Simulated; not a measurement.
ZnSe (rock salt, Fm-3m) at seven volumes, plane-wave PAW LDA, scaled uniformly. One row is withheld.

```tsv
V (Å³/atom)	P (GPa)
16.119	10.46
16.650	?
17.182	2.90
17.713	-0.02
18.244	-2.49
18.776	-4.57
19.307	-6.34
```

Q: Fit the shown pressures and predict the withheld one.

A: P = (3/2)B₀(x^(7/2) − x^(5/2))[1 + (3/4)(B′ − 4)(x − 1)] with x = (V₀/V)^(2/3). Least squares on the six rows gives V₀ = 17.709 Å³/atom, B₀ = 89.5 GPa, B′ = 4.61. At V = 16.650, x = 1.0420 and P = 6.36 GPa. The run itself gave 6.36 GPa.

This is a known high-pressure phase of the composition, computed here at zero pressure and temperature. The LDA relaxation kept the symmetry of its start; of distortions, only those at the zone centre were tested.

Potentials: the later of the program's two PAW sets.
